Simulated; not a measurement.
A starting guess for GeRh:

```yaml
crystal:
  lattice:
    - [-1.65159, 1.65159, 5.59147]
    - [1.65159, -1.65159, 5.59147]
    - [1.65159, 1.65159, -5.59147]
  atoms:
    - { symbol: Rh, position: [0.50000, 0.50000, 0.00000] }
    - { symbol: Rh, position: [0.25000, 0.75000, 0.50000] }
    - { symbol: Ge, position: [0.91600, 0.91600, 0.00000] }
    - { symbol: Ge, position: [0.66600, 0.16600, 0.50000] }
```

What pressure and largest force component does the unnamed program at the PBE level (PAW) find here?

5.0 GPa and 0.06 eV/Å.

Cell and atoms are relaxed under the start's symmetry. What changes?

The volume grows by 0.4 % and the energy changes by -48 meV/atom; space group I4_1md. Structure at the end of this first relaxation, on a 10×10×10 k-mesh:
```yaml
crystal:
  lattice:
    - [-1.74122, 1.74122, 5.05289]
    - [1.74122, -1.74122, 5.05289]
    - [1.74122, 1.74122, -5.05289]
  atoms:
    - { symbol: Rh, position: [0.49390, 0.49390, 0.00000] }
    - { symbol: Rh, position: [0.24390, 0.74390, 0.50000] }
    - { symbol: Ge, position: [0.92210, 0.92210, 0.00000] }
    - { symbol: Ge, position: [0.67210, 0.17210, 0.50000] }
```

The cell is a constructed one: a structure type filled with these elements; neither database checked (COD, Materials Project) lists it. COD files the formula under space group No. 62, so this cell is another polymorph or a model. Whether it is the stable phase at ambient conditions was not checked. Symmetry was held in the PBE relaxation; whether a distortion lowers the energy is not shown. No spin polarisation was allowed.

Potentials: the later of the program's two PAW sets.
